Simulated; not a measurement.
B6P:
```yaml
crystal:
  lattice:
    - [2.98484, 1.72330, 3.92948]
    - [-2.98484, 1.72330, 3.92948]
    - [0.00000, -3.44660, 3.92948]
  atoms:
    - { symbol: B, position: [0.18383, 0.71754, 0.18383] }
    - { symbol: B, position: [0.81617, 0.28246, 0.81617] }
    - { symbol: B, position: [0.18383, 0.18383, 0.71754] }
    - { symbol: B, position: [0.81617, 0.81617, 0.28246] }
    - { symbol: B, position: [0.71754, 0.18383, 0.18383] }
    - { symbol: B, position: [0.28246, 0.81617, 0.81617] }
    - { symbol: B, position: [0.01324, 0.32623, 0.01324] }
    - { symbol: B, position: [0.98676, 0.67377, 0.98676] }
    - { symbol: B, position: [0.01324, 0.01324, 0.32623] }
    - { symbol: B, position: [0.98676, 0.98676, 0.67377] }
    - { symbol: B, position: [0.32623, 0.01324, 0.01324] }
    - { symbol: B, position: [0.67377, 0.98676, 0.98676] }
    - { symbol: P, position: [0.40505, 0.40505, 0.40505] }
    - { symbol: P, position: [0.59495, 0.59495, 0.59495] }
```

Relaxed with PBEsol.

Question: Give the optical modes at the zone centre with their infrared activity from DFPT, the unnamed program at the PBEsol level (PAW).

Answer: Transverse frequencies, without the LO–TO term; a row sums one degenerate level.

```
ω (cm⁻¹)  degeneracy  IR ((D/Å)²/amu)     activity
--------  ----------  ---------------  -----------
324                1             2.61           IR
363                2             0.00  IR-inactive
409                1             0.00  IR-inactive
462                2             1.46           IR
469                1             0.00  IR-inactive
504                2             1.50           IR
508                2             0.00  IR-inactive
565                1             0.00  IR-inactive
609                2             0.85           IR
624                1             0.84           IR
649                1             0.00  IR-inactive
720                2             0.00  IR-inactive
764                2             0.00  IR-inactive
764                1             0.00  IR-inactive
768                2             2.20           IR
810                1             0.00  IR-inactive
810                2             0.00  IR-inactive
821                2             0.24           IR
861                1             1.84           IR
870                1             0.00  IR-inactive
925                1             1.52           IR
991                2             2.05           IR
994                2             0.00  IR-inactive
996                1             0.00  IR-inactive
1037               1             0.00  IR-inactive
1055               2             0.00  IR-inactive
```

Question: How high does the top mode go among those that the LO–TO term moves?

Answer: 994 cm⁻¹ for q along x, 994 cm⁻¹ for q along y, 927 cm⁻¹ for q along z.

Space group R-3m. The workflow started from a Materials Project entry (that database holds measured and hypothetical structures alike); the Crystallography Open Database copy checked does not list it. Whether it is the stable phase at ambient conditions was not checked. Symmetry was held in the PBEsol relaxation; phonons on a q-mesh show no instability.

Potentials: the later of the program's two PAW sets.
